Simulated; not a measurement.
The relaxed structure here is a generated cell of Pt: the first start was made by placing the elements on the sites of a structure type, and the end was not matched to a known phase here, so it may be hypothetical. Known forms of Pt include space group No. 225.

One stationary structure of Pt. Space group I4/mmm (No. 139), AFLOW prototype A_tI2_139_a (A_a). The numbers are results of PBEsol (plane waves to 420 eV, PAW, scalar-relativistic), not measurements.

```cif
data_Pt
_chemical_formula_sum 'Pt1'
_space_group_name_H-M_alt 'P 1'
_space_group_IT_number 1
_cell_length_a 2.72922
_cell_length_b 2.72922
_cell_length_c 2.72922
_cell_angle_alpha 104.211
_cell_angle_beta 104.211
_cell_angle_gamma 120.598
loop_
_space_group_symop_operation_xyz
  'x, y, z'
loop_
_atom_site_label
_atom_site_type_symbol
_atom_site_fract_x
_atom_site_fract_y
_atom_site_fract_z
_atom_site_occupancy
Pt1 Pt 0.00000 0.00000 0.00000 1
```

```yaml
volume_per_atom: 15.20 Å³
band_gap: no gap (metallic)
Density of states at the Fermi level: about 1.0 states/eV/atom (0.05 eV Fermi–Dirac broadening, 22×22×22 k-mesh)
shortest_distances: Pt–Pt 2.70 Å
k-mesh: 22×22×22
```

No spin polarisation in the result.

The run could not lose the symmetry of its start; a randomly shaken copy of 2 atoms returns to this structure.
